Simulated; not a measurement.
In the unnamed program at the r²SCAN+D4 level (PAW), C in the trigonal phase (R-3m; C on 6c, C on 6c) relaxes to a = 2.453 Å, c = 20.903 Å. C on 6c has 3 nearest neighbours from 1.42 Å (trigonal planar); C on 6c has 3 nearest neighbours from 1.42 Å (trigonal planar).

Electronic character: no gap, with almost no states at the Fermi level (zero-gap or semimetallic).

The first step of the workflow began from a Materials Project structure, measured or hypothetical; the Crystallography Open Database files this formula in space group No. 166, but the cells were not matched. It is not the phase usual at ambient conditions (space group No. 194, 227). The r²SCAN+D4 relaxation kept the symmetry of its start; whether a distortion lowers the energy is not shown.

Potentials: the later of the program's two PAW sets.
